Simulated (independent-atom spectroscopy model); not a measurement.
**Ba₂Fe₂Se₂OF₂: photoelectron survey**

Material: Ba₂Fe₂Se₂OF₂, density 5.475 g/cm³ (from a DFT-relaxed cell). Simulated without chemical shifts from Dirac-Slater cross sections, dipole angular factors and TPP-2M paths; analyser transmission is flat. The TPP-2M gap parameter is set to 0, which shortens the paths if the solid is an insulator. At this photon energy non-dipole terms are ignored and TPP-2M is extrapolated. Listed are full shells bound by more than 14 eV, with kinetic energy above 150 eV and area above 1 % of the strongest (a doublet is listed only if both partners pass the cuts on binding and kinetic energy, and then whole if its stronger partner passes 1 %); Auger lines and the 2s levels of N, O and F are left out, and shallow levels are bands in real solids.

Conditions: photon energy 9251.7 eV, 54.7° between source and analyser.

```csv
binding energy (eV),assignment,relative intensity
89.9,Ba 4d5/2,1.8
91.3,Fe 3s,1.8
92.6,Ba 4d3/2,1.3
160.7,Se 3p3/2,2.8
166.5,Se 3p1/2,1.6
178.6,Ba 4p3/2,6.5
192.0,Ba 4p1/2,3.8
229.6,Se 3s,4.6
253.5,Ba 4s,5.0
685.4,F 1s,2.9
706.8,Fe 2p3/2,4.7
719.9,Fe 2p1/2,2.5
780.5,Ba 3d5/2,9.0
795.7,Ba 3d3/2,6.6
844.6,Fe 2s,11.9
1063.0,Ba 3p3/2,28.9
1137.0,Ba 3p1/2,16.8
1293.0,Ba 3s,19.7
1433.9,Se 2p3/2,17.7
1474.3,Se 2p1/2,9.8
1652.0,Se 2s,25.3
5247.0,Ba 2p3/2,100.0
5624.0,Ba 2p1/2,54.8
5989.0,Ba 2s,43.0
7112.0,Fe 1s,53.3
```

No peak is listed for O: its lines are not excited, lie outside the range or fall under the cut.
